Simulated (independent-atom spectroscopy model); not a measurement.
X-ray fluorescence of RbNdO₂

Material: RbNdO₂, density 5.81 g/cm³ (from a cell in the Crystallography Open Database). Simulated primary fluorescence of a thick homogeneous sample (Sherman equation, xraylib cascade cross sections); no secondary enhancement or detector response. Only a fixed set of main lines is modelled (Kα, Kβ; from Sc Lℓ, Lη, Lα, Lβ1-4,6,15, Lγ1-3; from Gd Mα and Mβ, which are rough), and Siegbahn partners within 80 eV are merged at their weighted mean. Lines under 1 keV or 0.3 % are left out.

Input settings:

```yaml
task: "xrf"
elements: ["Rb", "Nd", "O"]
counts: [1, 1, 2]
density: 5.81   # g/cm^3
photon_energy: 22.163   # keV
incidence_angle: 45   # deg
take_off_angle: 45   # deg
```

Conditions: 22.163 keV photons, incidence 45°, take-off 45° from the surface.

| energy (keV) | assignment | relative intensity | depth (μm) |
| --- | --- | --- | --- |
| 5.228 | Nd Lα1,2 | 2.9 | 4.1 |
| 5.722 | Nd Lβ1 | 2.1 | 5.1 |
| 5.723 | Nd Lβ4 | 0.49 | 5.1 |
| 5.829 | Nd Lβ3 | 0.76 | 5.3 |
| 6.090 | Nd Lβ2,15 | 0.68 | 5.9 |
| 13.375 | Rb Kα1,2 | 100.0 | 12 |
| 14.958 | Rb Kβ1,3 | 18.9 | 15 |
| 15.185 | Rb Kβ2 | 2.2 | 15 |

The depth is the 1/e sampling depth of each line in this geometry.

Q: How do the shares of the listed intensity compare with the atomic fractions?

A: Rb: 94.6 % of the intensity, 25.0 % of the atoms; Nd: 5.4 % of the intensity, 25.0 % of the atoms. Excitation, fluorescence yield and absorption in the matrix differ from line to line. No peak is listed for O (not excited, outside the range or under the cut).
